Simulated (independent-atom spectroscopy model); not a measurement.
**Li₂ThN₂: ion backscattering**

Material: Li₂ThN₂, density 6.939 g/cm³ (from a cell in the Crystallography Open Database). Calculated for a thin film: kinematic factor at the mean atomic weight, Rutherford cross section in the laboratory frame with L'Ecuyer screening, area = atoms × cross section. Energy loss, isotope splitting and nuclear resonances are left out, resolution is ideal, and atoms about as light as the ion give no peak.

Conditions: 0.3 MeV ¹H ions, scattering angle 170°.

```
energy (keV)  assignment  relative intensity  kinematic factor  cross section (b/sr)
       167.9          Li                0.23            0.5597                 0.126
       225.4           N                 1.3            0.7513                 0.707
       294.9          Th               100.0            0.9829                   111
```

**Question.** How do the shares of the listed intensity compare with the atomic fractions?

**Answer.** Th: 98.5 % of the intensity, 20.0 % of the atoms; N: 1.3 % of the intensity, 40.0 % of the atoms; Li: 0.2 % of the intensity, 40.0 % of the atoms. The Rutherford cross section grows roughly as Z².
